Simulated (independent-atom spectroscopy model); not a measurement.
Yb₂Pt₂Pb: electron backscattering and penetration

Material: Yb₂Pt₂Pb, density 13.958 g/cm³ (from a DFT-relaxed cell). Monte Carlo simulation with 6000 electron tracks, free-atom Dirac elastic cross sections and the Joy-Luo stopping power; no straggling, secondaries or channelling.

Beam tilt 45° from the normal.

```
beam (keV)  backscatter coefficient  mean exit energy / beam energy  depth holding 99 % of tracks (nm)  median deposition depth (nm)  radius holding 90 % of exits (nm)
         7                     0.54                            0.78                                140                            36                                 74
        10                     0.55                            0.79                                240                            63                                130
        50                     0.58                            0.82                               2800                           790                               1500
```

Run: 1.6 s of CPU time on 1 thread of Intel(R) Xeon(R) Processor @ 2.60GHz (shared host), peak memory 0.87 GiB.
